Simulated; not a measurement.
Be2C (fluorite or antifluorite type), relaxed with PBEsol (plane waves, PAW): a = 4.311 Å, b = 4.311 Å, c = 4.311 Å, α = 90.00°, β = 90.00°, γ = 90.00°.

- gap (eV) = 1.08
- ΔH_f (eV/atom) = -0.26
- B₀ by P(V) fit (GPa) = 206
- K_Hill (GPa) = 206
- G_Hill (GPa) = 237
- ε∞ = 6.98
- electron conductivity mass (mₑ) = 0.30
- Θ_D (K) = 1680

Q: The same phase is relaxed and computed with r²SCAN in the same code. What are the cell and these values now?

A: a = 4.3210 Å, b = 4.3210 Å, c = 4.3210 Å, α = 90.00°, β = 90.00°, γ = 90.00°.

- gap (eV): 1.53
- ΔH_f (eV/atom): -0.29
- B₀ by P(V) fit (GPa): 207
- K_Hill (GPa): 207
- G_Hill (GPa): 243
- ε∞: 6.57
- electron conductivity mass (mₑ): 0.29
- Θ_D (K): 1710

All cells were relaxed under the symmetry of their starts (and spin orders); stability against distortions was not tested throughout.

Potentials: the later of the program's two PAW sets.

The program is a plane-wave DFT code.

Formation energies count from the lowest solids of the elements computed at the same level, not from gases.
